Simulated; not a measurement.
A starting guess for Cl:

```yaml
crystal:
  lattice:
    - [3.12000, -2.24000, 0.00000]
    - [3.12000, 2.24000, 0.00000]
    - [0.00000, 0.00000, 8.26000]
  atoms:
    - { symbol: Cl, position: [0.63000, 0.37000, 0.40000] }
    - { symbol: Cl, position: [0.87000, 0.13000, 0.90000] }
    - { symbol: Cl, position: [0.13000, 0.87000, 0.10000] }
    - { symbol: Cl, position: [0.37000, 0.63000, 0.60000] }
```

What pressure and largest force component does DFT-PBE+D3(BJ) with PAW potentials find here?

-0.5 GPa and 0.10 eV/Å.

Cell and atoms are relaxed under the start's symmetry. What changes?

The volume shrinks by 5.9 % and the energy changes by -14 meV/atom; space group Cmce. Structure at the end of this first relaxation, on a coarse k-mesh:
```yaml
crystal:
  lattice:
    - [3.29866, -2.03494, 0.00000]
    - [3.29866, 2.03494, 0.00000]
    - [0.00000, 0.00000, 8.09463]
  atoms:
    - { symbol: Cl, position: [0.62425, 0.37575, 0.39108] }
    - { symbol: Cl, position: [0.87575, 0.12425, 0.89108] }
    - { symbol: Cl, position: [0.12425, 0.87575, 0.10892] }
    - { symbol: Cl, position: [0.37575, 0.62425, 0.60892] }
```

Symmetry was held in the PBE+D3(BJ) relaxation. The substance is a gas or liquid at ambient conditions; this is its low-temperature solid.

Potentials: the later of the program's two PAW sets.
